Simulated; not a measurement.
Computed with DFT PBE, scalar-relativistic, plane waves, PAW. Settings: cutoff 420 eV, Γ-centred meshes spaced at most about 0.3 Å⁻¹, and about 0.25 Å⁻¹ or finer for metals (2π included), Gaussian smearing. Spin is collinear in cells that carry moments; the others ran without spin or lost their moments.

All energies are static (0 K, no zero-point motion).

Two forms of ZnPtC₄N₄ were relaxed alike.

1. (parallel moments up to 0.6 μB)

```
CELL_PARAMETERS angstrom
5.93614 0.00000 0.00000
0.00000 5.93614 0.00000
0.00000 0.00000 5.93614
ATOMIC_POSITIONS crystal
Zn 0.50000 0.50000 0.50000
C 0.19540 0.19540 0.19540
C 0.19540 0.80460 0.80460
C 0.80460 0.19540 0.80460
C 0.80460 0.80460 0.19540
Pt 0.00000 0.00000 0.00000
N 0.30923 0.30923 0.30923
N 0.30923 0.69077 0.69077
N 0.69077 0.30923 0.69077
N 0.69077 0.69077 0.30923
```

2. (no moments)

```
CELL_PARAMETERS angstrom
3.65552 -4.12272 0.00000
3.65552 4.12272 0.00000
0.00000 0.00000 7.32323
ATOMIC_POSITIONS crystal
Zn 0.50000 0.50000 0.50000
Pt 0.00000 0.00000 0.00000
C 0.80865 0.80865 0.80873
C 0.19135 0.19135 0.19127
C 0.80865 0.80865 0.19127
C 0.19135 0.19135 0.80873
N 0.69636 0.69636 0.69576
N 0.30364 0.30364 0.30424
N 0.69636 0.69636 0.30424
N 0.30364 0.30364 0.69576
```

Problem. Which would you expect to be lower, and how large is the difference?

Solution. Cell 2 is lower, by 275 meV/atom. Cell 1 has space group P-43m (No. 215), 20.9 Å³/atom and no gap on its mesh; cell 2 has space group Cmmm (No. 65), 22.1 Å³/atom and a gap of 3.50 eV. The shortest distance is 1.17 Å (C–N) in cell 1 and 1.17 Å (C–N) in cell 2. Their magnetic states differ too. Even the lower one lies +0.21 eV/atom against the reference forms of the elements (uncorrected), so neither is stable at this level. In cell 1, Zn is surrounded by 4 N at 1.96 Å; C has 1 N at 1.17 Å and 1 Pt at 2.01 Å; Pt is surrounded by 4 C at 2.01 Å; N has 1 C at 1.17 Å and 1 Zn at 1.96 Å. In cell 2, Zn has 4 N at 2.03 Å; Pt has 4 C at 1.98 Å; C is surrounded by 1 N at 1.17 Å and 1 Pt at 1.98 Å; N has 1 C at 1.17 Å and 1 Zn at 2.03 Å. Both come from invented guesses.

Weakly bound directions are ill-defined at this level, which has no dispersion term (Cmmm), and this can change margins and order among such cells. These runs have no spin–orbit coupling, which can matter for Pt. Kohn–Sham gaps at this level usually fall short of measured ones. The magnetic state reached may not be the lowest. Cells relaxed within their symmetry can be saddle points. Some types were kept out of the candidates beforehand, so the set may lack a known form.
